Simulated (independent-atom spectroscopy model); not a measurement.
X-ray reflectivity of TaN / MoSe₂ / Si

Simulated: specular X-ray reflectivity by Parratt recursion with Névot-Croce roughness and Henke factors; no beam divergence or background; θ is the grazing angle of incidence, not 2θ. Photon energy 6930.3 eV; layers from the top.

```csv
layer,density (g/cm³),thickness (nm),roughness of its top (nm)
TaN,13.79,10.7,0.5
MoSe₂,6.56,9.14,0.76
Si,2.33,substrate,0.13
```

```
θ (°)  log₁₀ R
  0.1    -0.02
 0.15    -0.02
  0.2    -0.03
 0.25    -0.04
  0.3    -0.05
 0.35    -0.07
  0.4    -0.09
 0.45    -0.13
  0.5    -0.21
 0.55    -0.35
  0.6    -0.53
 0.65    -0.90
  0.7    -1.69
 0.75    -1.84
  0.8    -1.54
 0.85    -1.61
  0.9    -1.84
 0.95    -1.98
    1    -2.04
 1.05    -2.27
  1.1    -2.86
 1.15    -3.12
  1.2    -2.57
 1.25    -2.41
  1.3    -2.53
 1.35    -2.87
  1.4    -3.20
 1.45    -3.12
  1.5    -3.10
 1.55    -3.37
  1.6    -3.97
 1.65    -3.65
  1.7    -3.26
 1.75    -3.20
  1.8    -3.42
 1.85    -3.97
  1.9    -4.33
 1.95    -3.88
    2    -3.78
 2.05    -4.03
  2.1    -4.75
 2.15    -4.47
  2.2    -4.00
 2.25    -3.92
  2.3    -4.16
 2.35    -4.90
  2.4    -5.32
 2.45    -4.49
  2.5    -4.33
 2.55    -4.55
  2.6    -5.37
 2.65    -5.52
  2.7    -4.72
 2.75    -4.55
  2.8    -4.74
 2.85    -5.42
  2.9    -6.09
 2.95    -5.07
    3    -4.86
 3.05    -5.00
```

The reflectivity stays below one half from 0.55° on. Away from its ends the grid shows 9 minima deeper than 0.02 in log₁₀ R, and log₁₀ R is -5.0 at 3.05°.
